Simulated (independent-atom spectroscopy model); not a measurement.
X-ray fluorescence of RhCl₃

Material: RhCl₃, density 3.983 g/cm³ (from a cell in the Crystallography Open Database). Simulated primary fluorescence of a thick homogeneous sample (Sherman equation, xraylib cascade cross sections); no secondary enhancement or detector response. Only a fixed set of main lines is modelled (Kα, Kβ; from Sc Lℓ, Lη, Lα, Lβ1-4,6,15, Lγ1-3; from Gd Mα and Mβ, which are rough), and Siegbahn partners within 80 eV are merged at their weighted mean. Lines under 1 keV or 0.3 % are left out.

Input settings:

```yaml
task: "xrf"
elements: ["Rh", "Cl"]
counts: [1, 3]
density: 3.983   # g/cm^3
photon_energy: 59.54   # keV
incidence_angle: 90   # deg
take_off_angle: 30   # deg
```

Conditions: 59.54 keV photons, incidence 90°, take-off 30° from the surface.

```csv
energy (keV),assignment,relative intensity,depth (μm)
20.074,Rh Kα2,51.9,95
20.216,Rh Kα1,100.0,97
22.715,"Rh Kβ1,3",35.5,130
23.172,Rh Kβ2,6.1,130
```

The depth is the 1/e sampling depth of each line in this geometry.

No peak is listed for Cl: its lines are not excited, lie outside the range or fall under the cut.
